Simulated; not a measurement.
Here is the system:

LaCl3:
```cif
data_Cl6La2
_chemical_formula_sum 'La2 Cl6'
_space_group_name_H-M_alt 'P63/m'
_space_group_IT_number 176
_space_group_name_Hall '-P 6c'
_cell_length_a 7.31530
_cell_length_b 7.31530
_cell_length_c 4.27822
_cell_angle_alpha 90.000
_cell_angle_beta 90.000
_cell_angle_gamma 120.000
loop_
_atom_site_label
_atom_site_type_symbol
_atom_site_symmetry_multiplicity
_atom_site_Wyckoff_symbol
_atom_site_fract_x
_atom_site_fract_y
_atom_site_fract_z
_atom_site_occupancy
La1 La 2 c 0.33333 0.66667 0.25000 1
Cl1 Cl 6 h 0.38527 0.29976 0.25000 1
```

This is the LDA-relaxed structure.

**Question.** All from plane-wave PAW LDA, unless another level is named. Estimate the hole effective mass.

**Answer.** 1.2, 1.3, 4.0 mₑ (principal values).

**Question.** Next, the electron effective mass?

**Answer.** 5.4, 5.4, 16 mₑ (principal values).

**Question.** What about the smallest direct gap on the standard path?

**Answer.** 3.91 eV.

**Question.** What about the band gap?

**Answer.** 3.90 eV (indirect).

**Question.** Next, the valence-band maximum?

**Answer.** at M.

**Question.** Next, the conduction-band minimum?

**Answer.** on the Γ–A line, 62 % of the way from Γ (2 equivalent valleys).

Space group P6_3/m. The first step of the workflow began from a Materials Project structure, measured or hypothetical; the Crystallography Open Database copy checked does not list it. Its standing as an ambient phase is unchecked. The LDA relaxation kept the symmetry of its start; its stability against distortions is not shown here. Scalar-relativistic: spin–orbit coupling is off unless named, which matters more the heavier the elements.

Potentials: the later of the program's two PAW sets.
